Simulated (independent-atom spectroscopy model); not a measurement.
BaZnSbF: X-ray fluorescence

Material: BaZnSbF, density 5.922 g/cm³ (from a cell in the Crystallography Open Database). Calculated with the Sherman equation for a thick sample under monochromatic light: primary fluorescence only, ideal detector. Only a fixed set of main lines is modelled (Kα, Kβ; from Sc Lℓ, Lη, Lα, Lβ1-4,6,15, Lγ1-3; from Gd Mα and Mβ, which are rough), and Siegbahn partners within 80 eV are merged at their weighted mean. Lines under 1 keV or 0.3 % are left out.

Conditions: 40 keV photons, incidence 45°, take-off 45° from the surface.

```tsv
energy (keV)	assignment	relative intensity	depth (μm)
3.604	Sb Lα1,2	0.54	2.4
3.844	Sb Lβ1	0.33	2.8
4.465	Ba Lα1,2	0.74	2.1
4.827	Ba Lβ1	0.42	2.3
8.631	Zn Kα1,2	1.6	5.6
26.111	Sb Kα2	44.9	38
26.359	Sb Kα1	84.6	39
29.710	Sb Kβ1,3	27.1	44
30.393	Sb Kβ2	5.3	45
31.817	Ba Kα2	53.4	33
32.194	Ba Kα1	100.0	33
36.353	Ba Kβ1,3	34.0	39
37.257	Ba Kβ2	7.5	40
```

The depth is the 1/e sampling depth of each line in this geometry.

Q: How do the shares of the listed intensity compare with the atomic fractions?

A: Ba: 54.4 % of the intensity, 25.0 % of the atoms; Sb: 45.2 % of the intensity, 25.0 % of the atoms; Zn: 0.5 % of the intensity, 25.0 % of the atoms. Excitation, fluorescence yield and absorption in the matrix differ from line to line. No peak is listed for F (not excited, outside the range or under the cut).
